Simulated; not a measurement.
# Is this TaAl2 stable against decomposition?

These are results of an electronic-structure code, DFT PBE, scalar-relativistic, plane waves, PAW, not measurements. Settings: cutoff 420 eV, Γ-centred meshes spaced at most about 0.3 Å⁻¹, and about 0.25 Å⁻¹ or finer for metals (2π included), Gaussian smearing. No spin polarisation.

Formation energies are uncorrected and refer to the elements' standard structures at the same level.

These are static total energies at zero pressure. These runs have no spin–orbit coupling, which can matter for Ta.

The competitors are the elements and 2 reference phases of this chemical system (from databases or known types: Ta2Al, TaAl3), relaxed at the same level; other known phases may be missing.

The candidate was reached from: FeSi2 type (P4/mmm).

```
Ta Al
1.0
     2.82782    0.00000    0.00000
     0.00000    2.82782    0.00000
     0.00000    0.00000    6.74983
Ta Al
1 2
Direct
  0.00000 0.00000 0.00000
  0.50000 0.50000 0.69359
  0.50000 0.50000 0.30641
```

Problem. Is it stable, and against what?

Solution. Not stable. Its formation energy is -0.151 eV/atom. The lowest competing mixture at this composition is this:

```json
{"phase": "TaAl3", "space group": "I4/mmm (No. 139)", "source": "COD", "share of atoms": "0.8000", "ΔE_f (eV/atom)": "-0.314"}
{"phase": "Ta2Al", "space group": "P4_2/mnm (No. 136)", "source": "Materials Project", "share of atoms": "0.2000", "ΔE_f (eV/atom)": "-0.249"}
```

The mixture lies at -0.301 eV/atom, and the candidate lies 150 meV/atom above it. The candidate matches no cell in the subsets of the Crystallography Open Database and the Materials Project at hand. It is metastable at best. Whether it is a true minimum wasn't tested by phonons.
